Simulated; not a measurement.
Pd (hcp (Mg type), space group No. 194) at seven volumes, the unnamed program at the PBEsol level (PAW), shape and atoms relaxed at each. One row is withheld.

```json
[
 {"V (Å³/atom)": "13.318", "P (GPa)": "24.10"},
 {"V (Å³/atom)": "13.757", "P (GPa)": "?"},
 {"V (Å³/atom)": "14.196", "P (GPa)": "6.43"},
 {"V (Å³/atom)": "14.635", "P (GPa)": "-0.01"},
 {"V (Å³/atom)": "15.074", "P (GPa)": "-5.40"},
 {"V (Å³/atom)": "15.513", "P (GPa)": "-9.87"},
 {"V (Å³/atom)": "15.952", "P (GPa)": "-13.55"}
]
```

Fit the shown pressures and predict the withheld one.

P = (3/2)B₀(x^(7/2) − x^(5/2))[1 + (3/4)(B′ − 4)(x − 1)] with x = (V₀/V)^(2/3). Least squares on the six rows gives V₀ = 14.632 Å³/atom, B₀ = 198 GPa, B′ = 5.45. At V = 13.757, x = 1.0420 and P = 14.44 GPa. The run itself gave 14.39 GPa.

Space group P6_3/mmc (hcp (Mg type)). The workflow started from a Materials Project entry (that database holds measured and hypothetical structures alike); the Crystallography Open Database copy checked does not list it. It is not the phase usual at ambient conditions (space group No. 225). The PBEsol relaxation kept the symmetry of its start; whether a distortion lowers the energy is not shown. Every run started ferromagnetic, the only order tried, not a proven ground state. The moments shrink on compression (0.40 μB per atom at the largest volume, 0.15 μB at 14.196 Å³/atom) and are gone at the two smallest volumes, the withheld one among them, so the fit spans a magnetic and a non-magnetic range.

Potentials: the later of the program's two PAW sets.
